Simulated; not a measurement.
Input and command of a calculation (plane waves; scalar-relativistic PAW potentials unless the input names others):

```yaml
crystal:
  lattice:
    - [0.0, 4.6439537614, 4.6439537614]
    - [4.6439537614, 0.0, 4.6439537614]
    - [4.6439537614, 4.6439537614, 0.0]
  atoms:
    - { symbol: Sr, position: [0.0, 0.0, 0.0] }
    - { symbol: Sr, position: [0.25, 0.25, 0.25] }
    - { symbol: Sc, position: [0.625, 0.625, 0.625] }
    - { symbol: Sc, position: [0.125, 0.625, 0.625] }
    - { symbol: Sc, position: [0.625, 0.125, 0.625] }
    - { symbol: Sc, position: [0.625, 0.625, 0.125] }
basis:
  ecutwfc: 420
kpoints:
  mp_grid: { grid: [8, 8, 8] }
hamiltonian:
  xc: pbesol
scf:
  occupations: { method: gaussian, width: 0.1 }
  max_iter: 80
output:
  forces: true
  eigenvalues: true
  stress: true
magnetization:
  spin_polarized: many
```

```bash
dft run input.yaml --threads 1 --pin off --max-ram 1331MiB --backend cpu --events-out ev --progress --plain --runs-dir out
```

Q: What is wrong with this input?

A: The program refuses it, because of a value of the wrong type (magnetization.spin_polarized: not typed → "many"). Without that key it is accepted.

Abridged log:
```
Error: YAML parse error: error: line 27 column 19: invalid boolean (strict mode expects true/false)
  --> <input>:27:19
   |
25 |   stress: true
26 | magnetization:
27 |   spin_polarized: many
   |                   ^ invalid boolean (strict mode expects true/false)
```